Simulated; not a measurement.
# FrBr (zincblende structure)

Method: PBE, scalar-relativistic; no spin polarisation; PAW, 600 eV, Γ-centred 6×6×6 mesh, 0.05 eV Gaussian smearing; PAW files: the program's generated set soft_2.

```
CELL_PARAMETERS angstrom
0.00000 4.17828 4.17828
4.17828 0.00000 4.17828
4.17828 4.17828 0.00000
ATOMIC_POSITIONS crystal
Fr 0.00000 0.00000 0.00000
Br 0.25000 0.25000 0.25000
```

The start was a prototype's sites filled with these elements, not a measured cell.

The run above is the reference. The same cell was run again with other input settings; several of them aren't fit for production, so the rows show the settings' effect and aren't properties of the material.

| keys changed | outcome | ΔE (meV/atom) | P (GPa) | gap on the mesh (eV) | cell moment (μB) | largest force component (eV/Å) | SCF iterations | rough core-seconds | new warnings |
| --- | --- | --- | --- | --- | --- | --- | --- | --- | --- |
| none (reference) | converged | 0.0 | 0.0 | 3.63 | – | 0.000 | – | – | – |
| basis.ecutwfc: 600 → "300 eV"; crystal.symmetry: {"detect": false} | converged | 61.7 | 0.0 | 3.63 | – | 0.000 | 7 | 28 | cutoff below recommended |
| basis.ecutwfc: 600 → "18.4 Ry"; scf.mixing.preconditioner: "local_kerker" | converged | 700.6 | 0.0 | 3.64 | – | 0.000 | 7 | 4 | cutoff below recommended |
| scf.n_extra_bands: 16; scf.occupations.method: "gaussian" → "methfessel_paxton"; scf.occupations.width: 0.05 → 0.15; basis.ecutwfc: 600 → "33.1 Ry" | converged | 0.4 | 0.0 | 3.63 | – | 0.000 | 7 | 9 | cutoff below recommended |
| scf.mixing.algorithm: "msr1"; scf.mixing.beta: 0.3; scf.mixing.ndim: 16 | converged | 0.0 | 0.0 | 3.63 | – | 0.000 | 7 | 15 | – |
| basis.ecutwfc: 600 → "40.4 Ry" | converged | 0.1 | 0.0 | 3.63 | – | 0.000 | 7 | 9 | – |

These changes also left energy (to 0.1 meV/atom), pressure, gap, moment and forces as in the reference: scf.occupations.width: 0.05 → null; scf.occupations.method: "gaussian" → "tetrahedron_uncorrected"; scf.eigensolver.kind: "davidson"; basis.ecutrho_ratio: 5 → 6.

ΔE is the energy with the smearing extrapolated to zero. It is left out where the change alters the Hamiltonian or the spin treatment. The varied runs start from atomic densities (corrected by the program's trained start where that serves), with the default search for lower states unless a row changes it.

**Question.** What happens with these changes: basis.ecutwfc: 600 → "200 eV"?

**Answer.** outcome converged, ΔE (meV/atom) 5556.2, P (GPa) -0.2, gap on the mesh (eV) 3.68, largest force component (eV/Å) 0.000, SCF iterations 7, rough core-seconds 2.9, new warnings cutoff below recommended.

1 further run (cut off, refused for memory, with changed atoms or starts, or in doubt) is left out.

Of the reference: Semilocal functionals underestimate band gaps, commonly by a third or more. No spin–orbit coupling, a notable omission for heavy elements. The program warned that the potential is rough where the density is thin (voids or gaps), so long spacings are poorly fixed.
